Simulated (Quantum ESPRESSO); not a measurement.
Field gradients of ScHO2 from a PBE PAW density (pw.x of a modified build of Quantum ESPRESSO, JTH datasets) with the all-electron reconstruction of Petrilli and co-workers, 30 Ha, k-mesh 3×7×5 through Γ:

```yaml
crystal:
  lattice:
    - [10.31504, 0.00000, 0.00000]
    - [0.00000, 3.21959, 0.00000]
    - [0.00000, 0.00000, 4.76734]
  atoms:
    - { symbol: Sc, position: [0.35573, 0.25000, 0.42756] }
    - { symbol: Sc, position: [0.64427, 0.75000, 0.57244] }
    - { symbol: Sc, position: [0.14427, 0.75000, 0.92756] }
    - { symbol: Sc, position: [0.85573, 0.25000, 0.07244] }
    - { symbol: H, position: [0.59253, 0.25000, 0.11398] }
    - { symbol: H, position: [0.40747, 0.75000, 0.88602] }
    - { symbol: H, position: [0.90747, 0.75000, 0.61398] }
    - { symbol: H, position: [0.09253, 0.25000, 0.38602] }
    - { symbol: O, position: [0.69414, 0.25000, 0.81857] }
    - { symbol: O, position: [0.30586, 0.75000, 0.18143] }
    - { symbol: O, position: [0.80586, 0.75000, 0.31857] }
    - { symbol: O, position: [0.19414, 0.25000, 0.68143] }
    - { symbol: O, position: [0.55975, 0.25000, 0.30899] }
    - { symbol: O, position: [0.44025, 0.75000, 0.69101] }
    - { symbol: O, position: [0.94025, 0.75000, 0.80899] }
    - { symbol: O, position: [0.05975, 0.25000, 0.19101] }
```
Geometry: a computed entry of the Materials Project; it was not checked against measured cells. It is ScHO2 in Pnma; whether this form has been observed was not checked. Stability against distortions was not tested. Forces on the atoms reach 0.29 eV/Å at this level. The run has no spin polarisation.

Vzz is the sum of three terms, each taken along its main axis: the smooth valence density, the ions (nucleus and frozen core) with the augmentation charges of all other spheres, and the all-electron minus smooth density in the atom's own sphere. The split hangs on the datasets.  Cores are frozen. Against all-electron runs on small test molecules, this scheme's |Vzz| missed by −11 % on Sc, −3 to +1 % on H, −2 to +6 % on O. Where η passes 0.9 the sign of Vzz means little.

| site | smooth valence density | ions and other spheres | own sphere | Vzz (a.u.) |
|---|---|---|---|---|
| H (atoms 5, 6, 7, 8) | -1.578 | 1.916 | (withheld) | (withheld) |
| O1 (atoms 9, 10, 11, 12) | 0.273 | -0.263 | (withheld) | (withheld) |
| O2 (atoms 13, 14, 15, 16) | -0.006 | 0.235 | (withheld) | (withheld) |

**Question.** What belongs in the gaps?

**Answer.** 
- H (atoms 5, 6, 7, 8), own sphere: -0.005
- H (atoms 5, 6, 7, 8), Vzz (a.u.): 0.333
- O1 (atoms 9, 10, 11, 12), own sphere: 0.064
- O1 (atoms 9, 10, 11, 12), Vzz (a.u.): 0.074
- O2 (atoms 13, 14, 15, 16), own sphere: 0.706
- O2 (atoms 13, 14, 15, 16), Vzz (a.u.): 0.935
